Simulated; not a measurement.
TePb₂S:
```yaml
crystal:
  lattice:
    - [2.21089, 1.27646, 7.20560]
    - [-2.21089, 1.27646, 7.20560]
    - [0.00000, -2.55292, 7.20560]
  atoms:
    - { symbol: Te, position: [0.50000, 0.50000, 0.50000] }
    - { symbol: Pb, position: [0.74150, 0.74150, 0.74150] }
    - { symbol: Pb, position: [0.25850, 0.25850, 0.25850] }
    - { symbol: S, position: [0.00000, 0.00000, 0.00000] }
```

Relaxed with r²SCAN. Special points in fractions of this cell's reciprocal vectors: Γ (0.000, 0.000, 0.000); T (0.500, 0.500, 0.500); H2 (0.812, 0.188, 0.500); H0 (0.500, -0.188, 0.188); L (0.500, 0.000, 0.000); S0 (0.344, -0.344, 0.000); S2 (0.656, 0.000, 0.344); F (0.500, 0.000, 0.500).

Task: List the band energies nearest the valence-band maximum at these points for r²SCAN (plane waves, PAW).

Result: In eV from the valence-band maximum; about four levels below and three above (degenerate sets whole), none deeper than 8.9 eV; points with the same levels are listed once.

```csv
k,below,above
Γ,-1.73 -0.80 -0.80 0.00,1.00 1.83 1.83
T,-1.01 -0.92 -0.92 -0.91,2.49 2.89 2.89
H2,-2.86 -2.46 -1.38 -1.37,2.49 2.81 3.38
L,-2.87 -2.05 -1.98 -1.89,3.38 3.39 3.69
S0,-3.23 -2.24 -1.83 -0.74,1.94 3.05 3.39
F,-3.04 -1.31 -1.16 -0.02,0.88 1.89 1.92
```

Space group R-3m. The first step of the workflow began from a Materials Project structure, measured or hypothetical; the Crystallography Open Database copy checked does not list it. Whether it is the stable phase at ambient conditions was not checked. The r²SCAN relaxation kept the symmetry of its start; its stability against distortions is not shown here. Spin–orbit coupling is left out wherever it is not named.

Potentials: the later of the program's two PAW sets.
